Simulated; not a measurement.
According to HSE06 (plane waves, PAW), ZnS in the rock salt structure (Fm-3m) relaxes to a = 5.078 Å. S has 6 nearest neighbours from 2.54 Å (octahedral); Zn has 6 nearest neighbours from 2.54 Å (octahedral).

The Kohn–Sham gap is 0.72 eV (indirect). The valence maximum lies on the K–Γ line, 50 % of the way from K and the conduction minimum at X (3 equivalent valleys).

An equation-of-state fit gives a bulk modulus of 95.3 GPa. Bader charges are S -1.07, Zn +1.07 e.

This is a known high-pressure phase of the composition, computed here at zero pressure and temperature. The HSE06 relaxation kept the symmetry of its start; its stability against distortions is not shown here. The hybrid was solved on a coarse mesh, the path and, where they were found, the r²SCAN edge points; its band edges are the extreme levels among these.

Potentials: the later of the program's two PAW sets.
